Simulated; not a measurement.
TiAs4Ge2:
```yaml
crystal:
  lattice:
    - [3.74985, 0.00000, 0.00000]
    - [-1.87492, 3.24746, 0.00000]
    - [0.00000, 0.00000, 46.00000]
  atoms:
    - { symbol: As, position: [0.33333, 0.66667, 0.39340] }
    - { symbol: Ge, position: [0.66667, 0.33333, 0.41756] }
    - { symbol: As, position: [0.66667, 0.33333, 0.46947] }
    - { symbol: Ti, position: [0.00000, 0.00000, 0.50000] }
    - { symbol: As, position: [0.33333, 0.66667, 0.53053] }
    - { symbol: Ge, position: [0.33333, 0.66667, 0.58244] }
    - { symbol: As, position: [0.66667, 0.33333, 0.60660] }
```
The layer is periodic in x and y and isolated along z.

Relaxed with r²SCAN+D4. Special points in fractions of this cell's reciprocal vectors: Γ (0.000, 0.000, 0.000); M (0.500, 0.000, 0.000); K (0.333, 0.333, 0.000).

**Question.** List the band energies nearest the Fermi level at these points for r²SCAN+D4 in a plane-wave PAW code.

**Answer.** In eV from the Fermi level; about four levels below and three above (degenerate sets whole), none deeper than 8.9 eV; points with the same levels are listed once. The layer is a metal in this calculation: bands cross the Fermi level away from these points, so the table shows no band gap.

| k | below | above |
|---|---|---|
| Γ | -1.19 -1.19 -1.08 -1.08 | 0.50 0.54 0.54 |
| M | -1.90 -1.49 -0.79 -0.19 | 1.12 1.28 1.28 |
| K | -3.35 -3.35 -1.98 -1.96 -1.96 | 0.91 0.91 1.06 |

Space group P-3m1 (MA2Z4 (octahedral core, outer Z over the far inner Z)-type). The layer was typed in or built on a layer type; whether it exists free-standing was not checked. The cell was relaxed with r²SCAN+D4 under the symmetry of its start; its stability against distortions is not shown here. No spin polarisation was allowed. Scalar-relativistic: spin–orbit coupling is off unless named, which matters more the heavier the elements.

Potentials: the later of the program's two PAW sets.
